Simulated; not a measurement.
Candidates compared on computed values. A film clamped on a beam works by its effective transverse coefficient e₃₁,f, which adds the part that comes from the free strain along the normal.

ZnO serves as the reference. c-oriented films; the sign of axis 3 is chosen so that e₃₃ is positive. Field 10 V/μm.

Methods, by column: e₃₁, e₃₃, C₁₃, C₃₃: PBE, relaxed-ion tensors by finite strain, axis 3 along c; ε₃₃: PBE, linear response at fixed cell. The D3 dispersion term is added in values of the rows MoS2.

Started from generated or typed cells, with no claim that the phase is known: 4H-BN; 4H-GaN; 6H-AlN. Runs started from generated or typed cells of the structure named: ZnO; 2H-SiC; CdS. Over 15 meV/atom above the lowest phase of their formula at hand: 4H-BN (68 meV/atom above layered BN, r²SCAN without a dispersion term, so only a rough guide), 6H-AlN (17 meV/atom, r²SCAN). Spin–orbit coupling is left out unless named.

Model: e₃₁,f = e₃₁ − e₃₃ C₁₃/C₃₃; d₃₃,f = e₃₃/C₃₃; stress = |e₃₁,f| × field; figure = e₃₁,f²/(ε₀ε₃₃) = e₃₁,f²/(0.008854 ε₃₃) in GPa.

```tsv
crystal	e₃₁ (C/m²)	e₃₃ (C/m²)	C₁₃ (GPa)	C₃₃ (GPa)	ε₃₃ (static)	e₃₁,f (C/m²)	d₃₃,f (pm/V)	film stress (MPa)	harvesting figure (GPa)
MoS2 (R3m)	0.01	0.15	15	56	7.60	−0.030	2.7	0.30	0.013
ZnO (wurtzite), reference	−0.56	1.08	92	200	11.6	−1.057	5.4	11	11
AgI (wurtzite)	−0.10	0.16	20	39	7.51	−0.182	4.1	1.8	0.50
2H-SiC	−0.15	0.35	50	531	11.4	−0.183	0.66	1.8	0.33
4H-BN	−0.45	1.06	67	984	7.14	−0.522	1.1	5.2	4.3
4H-GaN	−0.23	0.41	78	361	11.3	?	?	?	?
CdS (wurtzite)	−0.18	0.31	37	86	10.6	?	?	?	?
6H-AlN	−0.36	0.80	81	408	9.04	−0.519	2.0	5.2	3.4
```

Question: Complete the blanks.

Answer: 
- CdS: e₃₁,f = −0.18 − 0.31 × 37/86 = −0.313 C/m²; d₃₃,f = 1000 × 0.31/86 = 3.6 pm/V; film stress: |−0.313| × 10 = 3.1 MPa; harvesting figure: (−0.313)²/(0.008854 × 10.6) = 1.0 GPa.
- 4H-GaN: e₃₁,f = −0.23 − 0.41 × 78/361 = −0.319 C/m²; d₃₃,f = 1000 × 0.41/361 = 1.1 pm/V; film stress: |−0.319| × 10 = 3.2 MPa; harvesting figure: (−0.319)²/(0.008854 × 11.3) = 1.0 GPa.

Ranking by harvesting figure, highest first: ZnO (11 ×/÷ 1.31), 4H-BN (4.3 ×/÷ 1.32) ≈ 6H-AlN (3.4 ×/÷ 1.3), 4H-GaN (1.0 ×/÷ 1.31) ≈ CdS (1.0 ×/÷ 1.32), AgI (0.50 ×/÷ 1.32), 2H-SiC (0.33 ×/÷ 1.31), MoS2 (0.013 ×/÷ 1.73). The ×/÷ follows from allowances picked for this note (e₃₁ 12 %, e₃₃ 12 %, C₁₃ 10 %, C₃₃ 10 %, ε₃₃ 12 %, 12 % for the model), carried to first order in the logarithm and added in quadrature; ≈ joins neighbours closer than their two factors, as logarithms, added in quadrature. 0 of the 7 others clearly beat the reference on this figure.

Single-domain 0 K values; domain walls add much in ferroelectric films. Where several phases of a formula are at hand, those over 0.1 eV/atom above the lowest were not drawn (by r²SCAN where it compared them, else by the largest value; a layered or molecular lowest phase counts only with a dispersion term); other phases could lie lower still. The rows are a sample and no shortlist: familiar crystals first, some related and some not, whatever their agreement with measurement; tables with many equal figures were not kept. Limits of the draw: polar uniaxial crystals, |e₃₃| over 0.1 C/m², ε₃₃ under 300; no unfamiliar magnets, and cubic perovskites only if shown or known to be stable. As a rule kept out of such tables: 4f compounds, open-shell compounds run without a Hubbard term, cells found unstable in the tests at hand, cells close to a higher symmetry, and runs set to a pressure or over 12 % in volume from the crystal's fullest run.
